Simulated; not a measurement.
YN:
Space group Fm-3m (No. 225); a = 4.8957 Å, b = 4.8957 Å, c = 4.8957 Å, α = 90.00°, β = 90.00°, γ = 90.00°

```
atom  site  symmetry       x       y       z
----  ----  --------  ------  ------  ------
Y       4a      m-3m  0.0000  0.0000  0.0000
N       4b      m-3m  0.5000  0.5000  0.5000
```
(The calculation used a cell of 2 atoms; values per cell refer to that cell.)

This is the r²SCAN-relaxed structure.

Task: All from the unnamed program at the r²SCAN level (PAW), unless another level is named. Give the Bader charges.

Result: Y +1.97, N -1.97 e.

The cell was relaxed with r²SCAN under the symmetry of its start. The run is not spin-polarised.

Potentials: the earlier of the program's two PAW sets. The files were generated under PBE; for other functionals the program regenerates the frozen cores, and for LDA and PBEsol the local potential too.
